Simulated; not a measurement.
**Ta₂GeN, first-principles data**

Ta2GeN:
```
Ta2GeN
1.0
    3.27575     0.00000     0.00000
   -1.63787     2.83688     0.00000
    0.00000     0.00000    11.99076
Ge Ta N
2 4 2
Cartesian
  0.00000   1.89125   8.99307
  1.63787   0.94563   2.99769
  0.00000   1.89125   1.10475
  1.63787   0.94563   7.10012
  1.63787   0.94563  10.88601
  0.00000   1.89125   4.89063
  0.00000   0.00000   0.00000
  0.00000   0.00000   5.99538
```

Space group P6_3/mmc (No. 194); conventional cell a = 3.2757 Å, b = 3.2757 Å, c = 11.9908 Å, α = 90.00°, β = 90.00°, γ = 120.00°.

Method: DFT-r²SCAN with PAW potentials. The cell and atoms are relaxed at this level. Other levels are named where they apply.

### Cell and energy

- Volume per atom = 13.93 Å³
- Density = 13.37 g/cm³
- Formation energy from the elements (no fitted shifts) = -0.57 eV/atom

### Electronic structure

* **Electronic character**: metallic (no gap)
* **Density of states at the Fermi level**: 0.47 states/eV per atom (mean over ±0.08 eV)
* **Gap with spin–orbit coupling**: none (metallic)

### Mechanics

* **Bulk modulus (Birch–Murnaghan fit)**: 225 GPa
* **Pressure derivative B′**: 4.7
* **Elastic constants (relaxed ions, GPa)**: C11 = 281, C12 = 188, C13 = 195, C33 = 350, C44 = 165
* **Mechanical stability**: stable (all eigenvalues of C positive)
* **Hill bulk and shear moduli**: 228 and 84.0 GPa
* **Young's modulus**: 225 GPa
* **Poisson's ratio**: 0.34
* **Debye temperature from the elastic constants**: 348 K

### Charges

Bader charges: Ge -1.05, Ta +1.45, N -1.85 e

The start of the workflow was typed in or built on a structure type; neither database checked (COD, Materials Project) lists it. Whether it is the stable phase at ambient conditions was not checked. The cell was relaxed with r²SCAN under the symmetry of its start; its stability against distortions is not shown here. No spin polarisation was allowed. As this level gives no gap, shear constants depend on the k-mesh and smearing (Fermi–Dirac, 0.1 eV here). On the denser mesh and wider smearing of the elastic run this cell carries a stress of 0.5 GPa. The references are the lowest solids computed at this level, not always the standard phases (solids in place of the gases). Spin–orbit coupling is left out wherever it is not named.

Potentials: the earlier of the program's two PAW sets. The files were generated under PBE; for other functionals the program regenerates the frozen cores, and for LDA and PBEsol the local potential too.
